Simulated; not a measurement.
SrO (anti-NiAs type, P6_3/mmc, with Sr on the As site and O on the Ni site) at seven volumes, plane-wave PAW LDA, shape and atoms relaxed at each. One row is withheld.

| V (Å³/atom) | P (GPa) |
|---|---|
| 14.502 | 11.51 |
| 14.980 | 7.05 |
| 15.458 | 3.24 |
| 15.936 | 0.00 |
| 16.414 | ? |
| 16.892 | -5.12 |
| 17.370 | -7.13 |

Problem. Fit the shown pressures and predict the withheld one.

Solution. Third-order Birch–Murnaghan: P = (3/2)B₀(x^(7/2) − x^(5/2))[1 + (3/4)(B′ − 4)(x − 1)] with x = (V₀/V)^(2/3). Least squares on the six rows gives V₀ = 15.936 Å³/atom, B₀ = 99.60 GPa, B′ = 4.30. At V = 16.414, x = 0.9805 and P = -2.76 GPa. The run itself gave -2.76 GPa.

The workflow started from a Materials Project entry (that database holds measured and hypothetical structures alike); the Crystallography Open Database copy checked does not list it. It is not the phase usual at ambient conditions (space group No. 225). The LDA relaxation kept the symmetry of its start; whether a distortion lowers the energy is not shown.

Potentials: the later of the program's two PAW sets.
